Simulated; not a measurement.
LaN:
Space group P6₃mc (No. 186); a = 4.157 Å, b = 4.157 Å, c = 5.859 Å, α = 90.00°, β = 90.00°, γ = 120.00°

```
atom  site  symmetry       x       y       z
----  ----  --------  ------  ------  ------
La      2b       3m.  0.6667  0.3333  0.4947
N       2b       3m.  0.3333  0.6667  0.4153
```

Relaxed at zero pressure with r²SCAN in a plane-wave PAW code.

Problem. The volume is lowered by 6 % and shape and atoms relax at that volume. What pressure results, and how do the axes share the change?

Solution. 5.9 GPa; a -0.4 %, b -0.4 %, c -5.3 %; the energy rises by 23 meV/atom.

Problem. The gap sampled on the k-mesh is 1.47 eV before. And after?

Solution. 1.45 eV on the same 8 × 8 × 5 mesh. The mesh misses the valence-band top at K: before compression the gap along the band path is 1.44 eV, not 1.47 eV. So small a change on the mesh doesn't settle how the true gap moves.

Problem. Give the new structure.

Solution. 
Space group P6₃mc (No. 186); a = b = 4.141 Å, c = 5.548 Å, α = β = 90.00°, γ = 120.00°

```csv
atom,site,symmetry,x,y,z
La,2b,3m.,0.6667,0.3333,0.4841
N,2b,3m.,0.3333,0.6667,0.4259
```

The phase is kept; no other phase was compared at this pressure.

Space group P6_3mc. The first step of the workflow began from a Materials Project structure, measured or hypothetical; the Crystallography Open Database copy checked does not list it. COD files the formula under space group No. 225. Whether it is the stable phase at ambient conditions was not checked. The cell was relaxed with r²SCAN under the symmetry of its start; its stability against distortions is not shown here. Spin–orbit coupling is left out wherever it is not named.

Potentials: the later of the program's two PAW sets.
